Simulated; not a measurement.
An input:

Input:
```yaml
crystal:
  lattice:
    - [0.0, 2.5506863174, 2.5506863174]
    - [2.5506863174, 0.0, 2.5506863174]
    - [2.5506863174, 2.5506863174, 0.0]
  atoms:
    - { symbol: Y, position: [0.0, 0.0, 0.0] }
kpoints:
  mp_grid: { grid: [14, 14, 14] }
hamiltonian:
  xc: r2scan
  pseudopotentials: { paw: { folder: ./paw }, kind: paw }
scf:
  occupations: { method: gaussian, width: 0.1 }
relax:
  f_tol: 0.002
  max_steps: 60
  cell: { stress_tol: 0.008 }
output: { eigenvalues: true }
```

**Question.** How many symmetry operations and irreducible k-points will the run report?

**Answer.** 48 operations, 104 of 2744 k-points.

**Question.** With a cutoff of 500 eV, how many plane waves at Γ?

**Answer.** 869.

It took roughly 6 core-seconds on shared server cores.

Space group Fm-3m (fcc (Cu type)). The first step of the workflow began from a Materials Project structure, measured or hypothetical; the Crystallography Open Database files this formula in space group No. 225, but the cells were not matched. It is not the phase usual at ambient conditions (space group No. 194). The r²SCAN relaxation kept the symmetry of its start; whether a distortion lowers the energy is not shown. No spin polarisation was allowed.

Potentials: the earlier of the program's two PAW sets. The files were generated under PBE; for other functionals the program regenerates the frozen cores, and for LDA and PBEsol the local potential too.

The program is a plane-wave DFT code.
